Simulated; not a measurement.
Given:

ZrIr$_{3}$:
```
CELL_PARAMETERS angstrom
     -1.96915     1.96915     3.95632
      1.96915    -1.96915     3.95632
      1.96915     1.96915    -3.95632
ATOMIC_POSITIONS crystal
  Ir 0.50000 0.50000 0.00000
  Ir 0.75000 0.25000 0.50000
  Ir 0.25000 0.75000 0.50000
  Zr 0.00000 0.00000 0.00000
```

This is the PBEsol-relaxed structure.

**Question.** All from PBEsol in a plane-wave PAW code, unless another level is named. Give the density of states at the Fermi level.

**Answer.** 0.77 states/eV per atom (mean over ±0.08 eV).

**Question.** Predict the formation energy from the elements (no fitted shifts).

**Answer.** -0.56 eV/atom.

Space group I4/mmm. A made-up cell: these elements were put on the sites of a structure type; neither database checked (COD, Materials Project) lists it. COD files the formula under space group No. 221. Whether it is the stable phase at ambient conditions was not checked. The cell was relaxed with PBEsol under the symmetry of its start; whether a distortion lowers the energy is not shown. The run is not spin-polarised. The references are the lowest solids computed at this level, not always the standard phases. Spin–orbit coupling is left out wherever it is not named.

Potentials: the earlier of the program's two PAW sets. The files were generated under PBE; for other functionals the program regenerates the frozen cores, and for LDA and PBEsol the local potential too.
